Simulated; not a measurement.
ScRu:
```
ScRu
1.0
    3.21063     0.00000     0.00000
    0.00000     3.21063     0.00000
    0.00000     0.00000     3.21063
Sc Ru
1 1
Direct
  0.50000   0.50000   0.50000
  0.00000   0.00000   0.00000
```

Relaxed with PBE. Special points in fractions of this cell's reciprocal vectors: Γ (0.000, 0.000, 0.000); X (0.000, 0.500, 0.000); M (0.500, 0.500, 0.000); R (0.500, 0.500, 0.500).

Task: List the band energies nearest the Fermi level at these points for the unnamed program at the PBE level (PAW).

Result: In eV from the Fermi level; about four levels below and three above (degenerate sets whole), none deeper than 8.9 eV; … stands for higher levels left out; points with the same levels are listed once.

| k | below | above |
|---|---|---|
| Γ | -3.36 -3.36 -0.33 -0.33 -0.33 | 3.12 3.12 … |
| X | -2.13 -1.86 -0.68 -0.68 | 0.27 1.00 2.27 |
| M | -3.39 -3.34 -1.66 -1.66 | 1.14 1.99 2.08 2.08 |
| R | -2.05 -2.05 -2.05 | 0.06 0.06 0.06 |

Space group Pm-3m (CsCl type). The workflow started from an entry of the Crystallography Open Database (COD). Its standing as an ambient phase is unchecked. The PBE relaxation kept the symmetry of its start; its stability against distortions is not shown here. The run is not spin-polarised. Scalar-relativistic: spin–orbit coupling is off unless named, which matters more the heavier the elements.

Potentials: the later of the program's two PAW sets.
